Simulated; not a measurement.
BaInHO$_{2}$:
```
CELL_PARAMETERS angstrom
      4.28398     0.00000     0.00000
      0.00000     4.28398     0.00000
      0.00000     0.00000     3.88065
ATOMIC_POSITIONS crystal
  Ba 0.50000 0.50000 0.50000
  In 0.00000 0.00000 0.00000
  O  0.50000 0.00000 0.00000
  O  0.00000 0.50000 0.00000
  H  0.00000 0.00000 0.50000
```

Relaxed with PBEsol. Special points in fractions of this cell's reciprocal vectors: Γ (0.000, 0.000, 0.000); X (0.000, 0.500, 0.000); M (0.500, 0.500, 0.000); Z (0.000, 0.000, 0.500); R (0.000, 0.500, 0.500); A (0.500, 0.500, 0.500).

Question: List the band energies nearest the valence-band maximum at these points for PBEsol (plane waves, PAW).

Answer: In eV from the valence-band maximum; about four levels below and three above (degenerate sets whole), none deeper than 8.9 eV; points with the same levels are listed once.

| k | below | above |
|---|---|---|
| Γ | -1.53 -1.10 -0.77 -0.77 | 3.82 4.59 6.32 |
| X | -2.00 -2.00 -0.94 -0.90 0.00 | 3.16 4.84 5.87 |
| M | -1.51 -1.51 -0.41 -0.07 -0.04 | 4.97 5.95 5.95 |
| Z | -2.08 -1.25 -1.25 -0.49 | 0.71 6.80 6.88 |
| R | -2.09 -1.80 -1.02 -0.69 | 4.24 4.66 5.92 |
| A | -0.96 -0.96 -0.30 -0.04 | 5.15 5.15 6.21 |

Space group P4/mmm. The start of the workflow was typed in or built on a structure type; neither database checked (COD, Materials Project) lists it. Its standing as an ambient phase is unchecked. The PBEsol relaxation kept the symmetry of its start. At this level the phase is dynamically unstable (imaginary phonons). Spin–orbit coupling is left out wherever it is not named.

Potentials: the earlier of the program's two PAW sets. The files were generated under PBE; for other functionals the program regenerates the frozen cores, and for LDA and PBEsol the local potential too.
